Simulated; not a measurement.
# AcSb₃ in the AuCu3-type structure

Level of theory: DFT, PBE, scalar-relativistic, no spin polarisation; plane waves to 600 eV with PAW datasets, Γ-centred 8×8×8 mesh, 0.05 eV Gaussian smearing. The datasets are the program's generated set soft_2.

```
Ac Sb
1.0
     4.93779    0.00000    0.00000
     0.00000    4.93779    0.00000
     0.00000    0.00000    4.93779
Ac Sb
1 3
Direct
  0.00000 0.00000 0.00000
  0.00000 0.50000 0.50000
  0.50000 0.50000 0.00000
  0.50000 0.00000 0.50000
```

The structure was built from a prototype; whether the compound forms in it isn't claimed.

The cell above was scaled in volume, its shape and atoms being fixed by the lattice's symmetry. Energies are counted from the cell above.

```csv
V (Å³/atom),ΔE (meV/atom),P from the stress (GPa)
28.443,16.68,3.43
28.894,8.53,2.39
29.496,2.02,1.13
30.098,0.00,0.00
30.700,1.98,-1.01
31.302,7.52,-1.92
32.205,21.72,-3.12
33.108,42.17,-4.16
```

**Question.** Do the energies and the pressures agree? Compare −ΔE/ΔV between neighbouring points (1 meV/Å³ = 0.1602 GPa) with the mean of their pressures.

**Answer.** 
| interval (Å³/atom) | −ΔE/ΔV (GPa) | mean P (GPa) |
| --- | --- | --- |
| 28.44 to 28.89 | 2.9 | 2.9 |
| 28.89 to 29.50 | 1.7 | 1.8 |
| 29.50 to 30.10 | 0.5 | 0.6 |
| 30.10 to 30.70 | -0.5 | -0.5 |
| 30.70 to 31.30 | -1.5 | -1.5 |
| 31.30 to 32.20 | -2.5 | -2.5 |
| 32.20 to 33.11 | -3.6 | -3.6 |
They differ by 0.02 GPa at most.

**Question.** What do the two routes give for V0, B0 and B0′?

**Answer.** A third-order Birch–Murnaghan fit of the energies: V0 = 30.09 Å³/atom, B0 = 53 GPa, B0′ = 4.5. A polynomial of P in ln V, with B = −dP/d ln V at P = 0: V0 = 30.10 Å³/atom, B0 = 53 GPa, B0′ = 4.5.

B0·V0 = 53.2 GPa × 30.09 Å³ = 10.00 eV/atom sets the scale: near the minimum ΔE ≈ ½ B0 V0 x², with x = V/V0 − 1, and a pressure of 0.5 GPa squeezes the volume by about 1 %. At the ends of the curve: x = −5.5 % predicts 15.0 meV/atom and the run gives 16.7; x = +10.0 % predicts 50.2 meV/atom and the run gives 42.2. Compression costs more and expansion less than the parabola says, since the crystal stiffens as it shrinks; B0′ measures that.

Scalar-relativistic only: spin–orbit splittings of the heavy atoms' levels are missing. The run is a metal.

Time and hardware: 8 of the runs behind this (PBE single point; inputs of 4 atoms) needed 15 to 69 s of wall time each (median 18 s), on 2 threads (processor not recorded). The program was a development build.
